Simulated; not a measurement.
Si:
```
CELL_PARAMETERS angstrom
      2.45692     0.00000     0.00000
     -1.22846     2.12775     0.00000
      0.00000     0.00000    26.00000
ATOMIC_POSITIONS crystal
  Si 0.00000 0.00000 0.50000
```
The layer is periodic in x and y and isolated along z.

Relaxed with r²SCAN+D4. Special points in fractions of this cell's reciprocal vectors: Γ (0.000, 0.000, 0.000); M (0.500, 0.000, 0.000); K (0.333, 0.333, 0.000).

List the band energies nearest the Fermi level at these points for r²SCAN+D4 (plane waves, PAW).

In eV from the Fermi level; about four levels below and three above (degenerate sets whole), none deeper than 8.9 eV; … stands for higher levels left out; points with the same levels are listed once.

```
k              below   above
-  -----------------  ------
Γ              -4.43  2.88 …
M        -6.08 -4.76  2.90 …
K  -3.45 -3.45 -1.20       …
```

Space group P6/mmm (flat triangular-type). The layer was typed in or built on a layer type; whether it exists free-standing was not checked. It is flat by the symmetry kept. The cell was relaxed with r²SCAN+D4 under the symmetry of its start; whether a distortion lowers the energy is not shown.

Potentials: the later of the program's two PAW sets.
